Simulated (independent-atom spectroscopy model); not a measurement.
Model calculation of the angle-resolved photoelectron peak ratio of a uniform film on a substrate, with effective attenuation lengths from TPP-2M inelastic mean free paths (nominal band gaps) corrected for elastic scattering by the single-scattering albedo, Dirac-Hartree-Slater cross sections, magic-angle geometry in the dipole approximation. Angles are from the surface normal. Film MgF₂ (2.94 g/cm³) on SiC (3.21 g/cm³), photon energy 1486.7 eV, peaks Mg 1s (film) and C 1s (substrate).

Attenuation lengths: 0.691 nm for the film peak in the film, 3.07 nm for the substrate peak in the film and 2.32 nm in the substrate.

Problem. The model is R = R∞·[1 − exp(−d/(L_f cos θ))]/exp(−d/(L_s cos θ)), with L_f and L_s the lengths of the film and substrate peaks in the film, and R∞ = 2.028 the ratio of the two bulk signals. How thick is the film?

```
emission angle (°)  film/substrate ratio
                 0                  9.35
                10                  9.57
                20                  10.3
                30                  11.8
                40                  14.9
                45                  17.6
                50                  21.9
                55                  29.1
```

Solution. d = 4.7 nm. At normal emission 1 − exp(−d/L_f) = 0.999 and exp(−d/L_s) = 0.217, which gives R ≈ 9.35.
